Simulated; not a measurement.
LaSF:
```cif
data_F2La2S2
_chemical_formula_sum 'F2 La2 S2'
_space_group_name_H-M_alt 'P4/nmm :1'
_space_group_IT_number 129
_space_group_name_Hall 'P 4ab 2ab -1ab'
_cell_length_a 4.05635
_cell_length_b 4.05635
_cell_length_c 7.02710
_cell_angle_alpha 90.000
_cell_angle_beta 90.000
_cell_angle_gamma 90.000
loop_
_space_group_symop_operation_xyz
  'x, y, z'
  '-y+1/2, x+1/2, z'
  '-x, -y, z'
  'y+1/2, -x+1/2, z'
  'x+1/2, -y+1/2, -z'
  '-y, -x, -z'
  '-x+1/2, y+1/2, -z'
  'y, x, -z'
  '-x+1/2, -y+1/2, -z'
  'y, -x, -z'
  'x+1/2, y+1/2, -z'
  '-y, x, -z'
  '-x, y, z'
  'y+1/2, x+1/2, z'
  'x, -y, z'
  '-y+1/2, -x+1/2, z'
loop_
_atom_site_label
_atom_site_type_symbol
_atom_site_symmetry_multiplicity
_atom_site_Wyckoff_symbol
_atom_site_fract_x
_atom_site_fract_y
_atom_site_fract_z
_atom_site_occupancy
F1 F 2 a 0.00000 0.00000 0.00000 1
La1 La 2 c 0.50000 0.00000 0.23166 1
S1 S 2 c 0.00000 0.50000 0.35058 1
```

Relaxed at zero pressure with plane-wave PAW PBE.

Task: The volume is lowered by 6 % and shape and atoms relax at that volume. What pressure results, and how do the axes share the change?

Result: 6.4 GPa; a -1.9 %, b -1.9 %, c -2.3 %; the energy rises by 22 meV/atom.

Task: The gap sampled on the k-mesh is 1.49 eV before. And after?

Result: 1.34 eV.

Task: Give the new structure.

Result: 
Space group P4/nmm, origin choice 1 (No. 129); a = b = 3.979 Å, c = 6.866 Å, α = β = γ = 90.00°

```tsv
atom	site	symmetry	x	y	z
F	2a	-4m2	0.0000	0.0000	0.0000
La	2c	4mm	0.5000	0.0000	0.2318
S	2c	4mm	0.0000	0.5000	0.3506
```

The phase is kept; no other phase was compared at this pressure.

The workflow started from an entry of the Crystallography Open Database (COD). Its standing as an ambient phase is unchecked. The cell was relaxed with PBE under the symmetry of its start; its stability against distortions is not shown here. Spin–orbit coupling is left out wherever it is not named.

Potentials: the later of the program's two PAW sets.
